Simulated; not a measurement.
Consider the following.

HfS$_{2}$:
```yaml
crystal:
  lattice:
    - [3.63732, 0.00000, 0.00000]
    - [-1.81866, 3.15001, 0.00000]
    - [0.00000, 0.00000, 5.96348]
  atoms:
    - { symbol: Hf, position: [0.00000, 0.00000, 0.00000] }
    - { symbol: S, position: [0.33333, 0.66667, 0.24053] }
    - { symbol: S, position: [0.66667, 0.33333, 0.75947] }
```

This is the r²SCAN+D4-relaxed structure.

Task: All from r²SCAN+D4 in a plane-wave PAW code, unless another level is named. Estimate the static dielectric constant ε0 (ions relaxed, cell fixed).

Result: 35.2 (xx = yy), 5.11 (zz).

Task: Next, the Bader charges?

Result: Hf +2.25, S -1.12 e.

Task: Give the Born charges (a third of the trace).

Result: Hf +4.95, S -2.48 e.

Space group P-3m1 (CdI2 type). The r²SCAN+D4 relaxation kept the symmetry of its start. The run is not spin-polarised. Scalar-relativistic: spin–orbit coupling is off unless named, which matters more the heavier the elements.

Potentials: the later of the program's two PAW sets.
